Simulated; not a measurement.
## How far is this BeF₂ from the hull?

Theory: DFT PBE, scalar-relativistic, plane waves, PAW. Settings: cutoff 420 eV, Γ-centred meshes spaced at most about 0.3 Å⁻¹ (2π included), Gaussian smearing. No spin polarisation.

The zero of energy is the elements' standard structures at the same level (F₂ as a molecule); no fitted shifts are applied.

These are static total energies at zero pressure.

The competitors are the elements and 1 reference phase of this chemical system (from databases or known types: BeF2), relaxed at the same level; other known phases may be missing.

The candidate was reached from: 4-connected net, bridging atoms on its edges, bridges bent, changed on relaxing.

```
Be F
1.0
    -2.63575    2.63575    3.23380
     2.63575   -2.63575    3.23380
     2.63575    2.63575   -3.23380
Be F
3 6
Cartesian
  0.0000 2.6358 0.0000
  2.6358 0.0000 0.0000
  0.0000 0.0000 3.2338
  2.6358 0.0000 1.6169
  0.0000 2.6358 1.6169
  1.4833 1.4833 0.0000
  1.1524 1.1524 3.2338
  -1.1524 1.1524 3.2338
  1.1524 -1.1524 3.2338
```

Task: Where does it stand against these competitors?

Result: Not the lowest form: another structure of the same formula lies lower. Its formation energy is -2.844 eV/atom. The lowest competing phase at this composition is this:

| phase | space group | source | share of atoms | ΔE_f (eV/atom) |
| --- | --- | --- | --- | --- |
| BeF2 | P3_121 (No. 152) | Materials Project | 1.0000 | -3.252 |

The candidate lies 0.41 eV/atom above this phase. The candidate matches no cell in the subsets of the Crystallography Open Database and the Materials Project at hand. The margin is far too high for a likely synthesis.
